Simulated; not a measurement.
Input:

Input:
```yaml
crystal:
  lattice:
    - [3.8637172514, 0.0, 0.0]
    - [-1.9318586257, 3.3460772927, 0.0]
    - [0.0, 0.0, 31.0]
  periodic: [true, true, false]
  atoms:
    - { symbol: Ca, position: [0.3333333333, 0.6666666667, 0.4616985686] }
    - { symbol: O, position: [0.6666666667, 0.3333333333, 0.4633296222] }
    - { symbol: O, position: [0.3333333333, 0.6666666667, 0.5366703778] }
    - { symbol: Ca, position: [0.6666666667, 0.3333333333, 0.5383014314] }
kpoints:
  mp_grid: { grid: [9, 9, 1] }
hamiltonian:
  xc: hse06
  pseudopotentials: { kind: paw }
scf:
  n_extra_bands: 6
  occupations: { method: fixed }
output:
  eigenvalues: true
  eigenstates:
    e_range: [-9.0, 7.3]
    kpoints:
      - [0.333333, 0.333333, 0.0]  # VBM
      - [0.0, 0.0, 0.0]  # CBM
      - [0.0, 0.0, 0.0]  # GAMMA
      - [0.5, 0.0, 0.0]  # M
      - [0.3333333333, 0.3333333333, 0.0]  # K
```

Output (shortened):

```
Pseudopotential: Ca, paw, valence charge 10
Pseudopotential: O, paw, valence charge 6
Functional definition: HSE06
davidson cushion auto → on  (no smearing: the cushion is to keep the highest requested band from converging to the state above it …
Crystal: 4 atoms, lattice volume = 400.777 Å³
Basis set: ecut = 420 eV, 7879 PW (Γ)
Bands: 22, of which v1, the nominal top of the filled ones, is band 16 counted from 1 (15 counted from 0)
Symmetry: 12 space group operations
Space group: P-3m1 (ITA 164), of the structure as read, at distance tolerance 7.4e-5 Å
k-points: 12 of 81
SCF iter   1: F=—  HF=-4774.291656 eV  |F-HF|=—  |Δ(HF+E_count)|=         —  Δρ=6.74e-4  dr2=5.46e-3  ethr=1.77e-3  ⟨swp⟩=17.8  Hψ=1938  notcnv=1
preconditioner: auto → none
iter 2 solved again at ethr=1.60e-6 eV; its pass at ethr=1.71e-5 eV (dr2=5.13e-4 eV) is discarded
SCF iter   2: F=-4774.297217 eV  HF=-4774.295895 eV  |F-HF|=1.32e-3  |Δ(HF+E_count)|=   4.24e-3  Δρ=3.23e-4  dr2=5.12e-4  ethr=1.60e-6  ⟨swp⟩=4.3  Hψ=1734  notcnv=0  defer=5
SCF 1 stopped early in 2 iterations: F = -4774.297217 eV  dr2 = 5.12e-4
Crystal: 4 atoms, lattice volume = 400.777 Å³
Exchange kernel: α = 0.2500, screened, ω = 0.2079 Å⁻¹, Wigner–Seitz truncation, v(0) = 1046.9317 eV·Å³, q-mesh 9×9×1, nearest image of the exchange supercell L …
Frozen-core exchange: fock
SCF iter   1: F=—  HF=-4775.344350 eV  |F-HF|=—  |Δ(HF+E_count)|=         —  Δρ=3.96e-3  dr2=1.14e-1  ethr=1.60e-5  ⟨swp⟩=14.4  Hψ=1649  notcnv=1
preconditioner: auto → none
SCF iter   2: F=—  HF=-4775.323127 eV  |F-HF|=—  |Δ(HF+E_count)|=   2.12e-2  Δρ=4.24e-3  dr2=5.48e-2  ethr=1.60e-5  ⟨swp⟩=6.0  Hψ=1197  notcnv=0  defer=1
SCF iter   3: F=—  HF=-4775.311484 eV  |F-HF|=—  |Δ(HF+E_count)|=   1.16e-2  Δρ=9.44e-4  dr2=3.86e-3  ethr=1.60e-5  ⟨swp⟩=5.0  Hψ=894  notcnv=0
SCF iter   4: F=—  HF=-4775.326781 eV  |F-HF|=—  |Δ(HF+E_count)|=   1.53e-2  Δρ=5.11e-4  dr2=1.77e-3  ethr=7.55e-6  ⟨swp⟩=5.7  Hψ=1021  notcnv=0
SCF iter   5: F=—  HF=-4775.326232 eV  |F-HF|=—  |Δ(HF+E_count)|=   5.49e-4  Δρ=6.96e-5  dr2=3.60e-5  ethr=5.40e-6  ⟨swp⟩=5.8  Hψ=852  notcnv=0  defer=4
SCF iter   6: F=-4775.326481 eV  HF=-4775.326486 eV  |F-HF|=5.03e-6  |Δ(HF+E_count)|=   2.55e-4  Δρ=4.82e-5  dr2=8.52e-6  ethr=5.74e-8  ⟨swp⟩=6.7  Hψ=1196  notcnv=0  defer=14
SCF 2 stopped early in 6 iterations: F = -4775.326481 eV  dr2 = 8.52e-6
hybrid outer 1: dexx = +1.838e-2 eV, tail = 4.35e-5 eV
Crystal: 4 atoms, lattice volume = 400.777 Å³
Exchange kernel: α = 0.2500, screened, ω = 0.2079 Å⁻¹, Wigner–Seitz truncation, v(0) = 1046.9317 eV·Å³, q-mesh 9×9×1, nearest image of the exchange supercell L …
Frozen-core exchange: fock
SCF iter   1: F=—  HF=-4775.326425 eV  |F-HF|=—  |Δ(HF+E_count)|=         —  Δρ=1.46e-5  dr2=8.44e-7  ethr=6.80e-7  ⟨swp⟩=4.4  Hψ=690  notcnv=0
preconditioner: auto → none
SCF iter   2: F=—  HF=-4775.326425 eV  |F-HF|=—  |Δ(HF+E_count)|=   7.82e-7  Δρ=7.84e-6  dr2=1.74e-7  ethr=2.04e-9  ⟨swp⟩=6.8  Hψ=1145  notcnv=0  defer=2
iter 3 solved again at ethr=2.32e-11 eV; its pass at ethr=3.91e-10 eV (dr2=7.43e-9 eV) is discarded
SCF iter   3: F=-4775.326425 eV  HF=-4775.326425 eV  |F-HF|=1.28e-9  |Δ(HF+E_count)|=   4.00e-9  Δρ=2.31e-6  dr2=5.31e-8  ethr=2.32e-11  ⟨swp⟩=4.1  Hψ=1569  notcnv=0  defer=44
SCF 3 converged in 3 iterations: F = -4775.326425 eV  dr2 = 5.31e-8
hybrid outer 2: dexx = +5.411e-7 eV, tail = 1.16e-7 eV, Δε = 3.37e-3 eV (about 2.28e-4 eV left of the loop's levels)
NSCF: frozen V_eff on 5 k-points
hybrid SCF converged: 2 outer / 9 inner (+2 warm-up), last move |dexx| = 5.41e-7 eV, tail = 1.16e-7 eV
Stability not checked (fock_operator)
Free energy (F): -4775.326426 eV
Frozen-core exchange: fock
Harris-Foulkes:  -4775.326426 eV  (|F-HF|=1.28e-9)
Internal energy: -4775.326426 eV  (E = F + TS)
E sigma→0 (E₀):  -4775.326426 eV
Fermi energy:    -5.037952 eV
--- Per-component energies (eV) ---
  E_band       = -628.048706
  E_kinetic    = 914.190219
  E_local      = -47484.624076  (includes V_loc(G=0)·N_el)
  E_nonlocal   = 220.357122
  E_hartree    = 23261.417145
  E_xc         = -340.577120
  E_vxc        = -424.915929  (∫ρ·V_xc dr)
  E_exx        = -96.432229  (= α·E_x^exact, valence–valence)
  E_paw        = -2023.116498  (= ΣΔE_a)
  E_vpaw       = -183.034111  (= ΣTr[D̂ρ^β])
  E_aug_tail   = 0.004817  (compensation charges beyond the density's cutoff)
  E_ewald      = 20773.811965
  E_core_change = -0.357771  (= ΣΔE_core)
  E_smearing   =  0.000000  (= −TS)
  E_closure    =  0.000000  (closes the sum)
  Σ components = -4775.326426   (vs F -4775.326426, Δ=1.82e-12)
  [band-id]    e_kinetic+e_local+e_nonlocal+2·e_hartree+e_vxc+2·e_exx+e_vpaw+e_augmentation_tail = -628.052127   (vs E_band -628.048706, Δ=-3.42e-3)
--- Band table (eV; the first three rows and the last of 12) ---
  k-point 0: bands = ["-44.9962", "-44.9113", "-25.0192", "-24.6058", "-24.5418", "-24.5418", "-24.4225", "-24.4225", "-21.2296", "-21.1640", "-5.9647", "-5.9647", "-5.8980", "-5.8980", "-5.8496", "-5.3956", "-1.0549", "-0.5665", "0.2593", "0.3888", "1.0607", "1.4271"]
  k-point 1: bands = ["-44.9915", "-44.9110", "-25.0405", "-24.7495", "-24.5532", "-24.4949", "-24.4788", "-24.4265", "-21.1178", "-21.0605", "-6.0772", "-6.0016", "-5.9132", "-5.7954", "-5.7909", "-5.3636", "-0.8583", "-0.4190", "0.4372", "0.5506", "1.2738", "1.5884"]
  k-point 2: bands = ["-44.9787", "-44.9111", "-25.1226", "-24.9846", "-24.5812", "-24.5777", "-24.4783", "-24.4376", "-20.8587", "-20.8189", "-6.2861", "-6.1044", "-5.7559", "-5.7385", "-5.5503", "-5.3373", "-0.3311", "0.0224", "0.9492", "1.0346", "1.8349", "2.0617"]
  k-point 11: bands = ["-44.9296", "-44.9296", "-25.3726", "-25.3726", "-24.7329", "-24.5476", "-24.5476", "-24.5272", "-20.3100", "-20.3100", "-6.1071", "-6.1071", "-5.6795", "-5.4453", "-5.4453", "-5.0380", "1.4301", "1.6710", "2.1257", "2.8712", "2.8712", "3.7766"]
  the weakly bound empty levels are not read free of the cell's end (exact_exchange)
```

Cost: around 9 core-minutes (rough) on shared cores.

The points marked VBM and CBM come from a semilocal run.

The layer was typed in or built on a layer type; whether it exists free-standing was not checked. The cell was relaxed with r²SCAN+D4 under the symmetry of its start; its stability against distortions is not shown here.

Potentials: the later of the program's two PAW sets.

The program is a plane-wave DFT code.
